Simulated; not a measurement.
In₃Cu under strains and displacements

Computed with DFT PBEsol, scalar-relativistic, plane waves, PAW.

Plane waves to 420 eV, a k mesh through Γ of 10×10×10 on the computed 4-atom cell and Gaussian smearing (0.10 eV); no spin polarisation.

Reference cell:

```
In Cu
1.0
     4.48277    0.00000    0.00000
     0.00000    4.48277    0.00000
     0.00000    0.00000    4.48277
In Cu
3 1
Cartesian
  0.0000 2.2414 2.2414
  2.2414 0.0000 2.2414
  2.2414 2.2414 0.0000
  0.0000 0.0000 0.0000
```

Each variant moves atoms of this cell by the vectors given, if any (Å), and then applies a symmetric strain (tensor components, Cartesian axes). The reference cell isn't relaxed at this level. Energies are per atom at zero smearing, counted from the lowest variant. Pressure is positive in compression.

1. strain (xx yy zz yz xz xy, %) 1.85 1.85 1.85 0.00 0.00 0.00
2. strain (xx yy zz yz xz xy, %) 1.28 1.28 1.28 0.00 0.00 0.00
3. strain (xx yy zz yz xz xy, %) 0.48 0.48 0.48 0.00 0.00 0.00
4. strain (xx yy zz yz xz xy, %) 2.22 2.22 2.22 0.00 0.00 0.00

| variant | ΔE (meV/atom) | P (GPa) | largest force (eV/Å) | gap on mesh (eV) | space group |
| --- | --- | --- | --- | --- | --- |
| 1 | 25.9 | -5.05 | 0.00 | 0 | Pm-3m |
| 2 | ? | ? | ? | ? | ? |
| 3 | 0.0 | -3.65 | 0.00 | 0 | Pm-3m |
| 4 | 34.5 | -5.37 | 0.00 | 0 | Pm-3m |

Task: Give the withheld rows.

Result:
```json
{"variant": "2", "ΔE (meV/atom)": "14.1", "P (GPa)": "-4.52", "largest force (eV/Å)": "0.00", "gap on mesh (eV)": "0", "space group": "Pm-3m"}
```

Run times: 4 timed runs behind this (PBEsol single point; inputs of 4 atoms) took 16 to 21 s of wall time each, on one thread (processor not recorded). Launch command: `dft run input.yaml --threads 1 --pin off --max-ram 1331MiB --backend cpu --events-out ev --progress --plain --runs-dir out`. The program was a development build.
